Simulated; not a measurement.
Starting cell, CaF2 (fluorite):

```
CELL_PARAMETERS angstrom
      0.00000     2.71023     2.71023
      2.71023     0.00000     2.71023
      2.71023     2.71023     0.00000
ATOMIC_POSITIONS crystal
  Ca 0.00000 0.00000 0.00000
  F  0.75000 0.75000 0.75000
  F  0.25000 0.25000 0.25000
```

A phonon eigenvector at Γ is frozen into this cell: atom i moves by Q times the vector below, so Q is the largest atomic displacement, in Å. The cell is held. It is one choice among 3 degenerate patterns.

```tsv
atom	x	y	z
Ca1	0.000	0.000	0.948
F2	0.000	0.000	-1.000
F3	0.000	0.000	-1.000
```

Method: PBEsol (plane waves to 420 eV, PAW, scalar-relativistic). k mesh 9×9×9 (Γ-centred), Fermi-Dirac smearing 0.05 eV. Energies are smeared free energies. Compression counts positive. CaF2 was relaxed with its symmetry unable to fall. The relaxation of CaF2 began in Pca2_1 and ended in this group. ΔE is measured from the undisplaced structure.

| Q (Å) | −dE/dQ from forces (eV/Å) | P (GPa) | ΔE (meV/cell) |
|---|---|---|---|
| -0.180 | 3.213 | 5.24 | 282.3 |
| -0.150 | 2.644 | [?] | 194.4 |
| -0.120 | 2.088 | 2.36 | [?] |
| -0.090 | 1.547 | 1.33 | 69.0 |
| -0.060 | 1.021 | 0.60 | [?] |
| -0.030 | 0.507 | 0.15 | 7.6 |
| 0.000 | 0.000 | 0.00 | 0.0 |
| 0.030 | -0.507 | 0.15 | 7.6 |
| 0.060 | -1.021 | 0.60 | [?] |
| 0.090 | -1.547 | 1.33 | 69.0 |
| 0.120 | -2.088 | 2.36 | [?] |
| 0.150 | -2.644 | [?] | 194.4 |
| 0.180 | -3.213 | 5.24 | 282.3 |

Task: Fill in the missing entries.

Result: 
- -0.150, P (GPa): 3.66
- -0.120, ΔE (meV/cell): 123.5
- -0.060, ΔE (meV/cell): 30.5
- 0.060, ΔE (meV/cell): 30.5
- 0.120, ΔE (meV/cell): 123.5
- 0.150, P (GPa): 3.66

(A displaced cell: forces are minus the slopes of the energy, force constants its curvatures, and phonons follow from these.)
